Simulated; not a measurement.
## Zn₂BF: competing structures

All numbers below come from an electronic-structure code, DFT PBE, scalar-relativistic, plane waves, PAW. All cells share a 420 eV cutoff and Γ-centred k meshes spaced at most about 0.3 Å⁻¹ (about 0.25 or finer for metals, 2π included). No spin polarisation.

The zero of energy is the elements' standard structures at the same level (F₂ as a molecule); no fitted shifts are applied.

These are static total energies at zero pressure. Only the structures computed here compete, so a lower one can exist. No dispersion correction is applied, so the spacing and binding between layers, chains or molecules are poorly described (P-3m1, P4mm, Cmcm), and this can change margins and order among such cells.

Invented guesses were relaxed alike, and ends that match in structure were merged. ΔE counts from the first row. Coordination counts B or Zn atoms around F (for each partner element, those within 1.25 times its shortest distance or 1.15 times the sum of covalent radii, where it is the nearest in units of that sum or under 1.3; the shortest distance is added where it exceeds 1.18 times the sum of covalent radii). The ends were matched against large subsets of the Crystallography Open Database and the Materials Project, so a missing match doesn't prove that a structure is unreported.

| # | reached from | type and space group | atoms | Å³/atom | coordination | ΔE (meV/atom) | gap on mesh (eV) | in databases |
| --- | --- | --- | --- | --- | --- | --- | --- | --- |
| 1 | a cell proposed by chemical analogy | P-3m1 (No. 164) | 8 | 13.4 | F 3 from 2.1 Å | 0 | 0.00 | no match |
| 2 | random cell | P4mm (No. 99) | 4 | 19.5 | F 1 | 157 | 0.00 | no match |
| 3 | LaIn2Pd type (Cmcm) | Cmcm (No. 63) | 8 | 15.9 | F 1 | 223 | 0.00 | no match |

The lowest: Space group P-3m1 (No. 164), trigonal, a = 3.003 Å, c = 13.732 Å. Zn on its first site is surrounded by 3 F at 2.14 Å and 6 B at 2.39–2.41 Å; Zn on its second site has 9 Zn at 2.89–3.00 Å and 3 F at 3.30 Å; around B lie 3 B at 1.73 Å and 6 Zn at 2.39–2.41 Å; around F lie 3 Zn at 2.14 Å, 1 B at 2.93 Å, 6 F at 3.00 Å and 3 Zn at 3.30 Å. Its energy over the elements is −0.56 eV/atom. It lies below the elements, which doesn't yet make it stable against other compounds or structures. An observed structure of this formula, if there is one, may be missing.

```xyz
8
Lattice="3.0035 0.0000 0.0000 -1.5017 2.6011 0.0000 0.0000 0.0000 13.7324" Properties=species:S:1:pos:R:3 pbc="T T T"
Zn    0.0000    0.0000   12.0744
Zn    0.0000    1.7341    8.0216
Zn    0.0000    0.0000    1.6580
Zn    1.5017    0.8670    5.7108
B     0.0000    1.7341   13.7145
B     1.5017    0.8670    0.0179
F     1.5017    0.8670   10.8236
F     0.0000    1.7341    2.9088
```

The second: Space group P4mm (No. 99), tetragonal, a = 4.061 Å, c = 4.734 Å. Around Zn lie 2 B at 2.11 Å; B has 1 F at 1.45 Å and 4 Zn at 2.11 Å; F has 1 B at 1.45 Å. Counting B or Zn atoms around F, the first has F 3 from 2.1 Å and the second has F 1. The first holds B–B nets (shortest 1.73 Å); in the second the shortest B–B distance is 4.06 Å. Cells relaxed within their symmetry can be saddle points. Some candidate types were left out of the draw beforehand, so a known form may be missing.
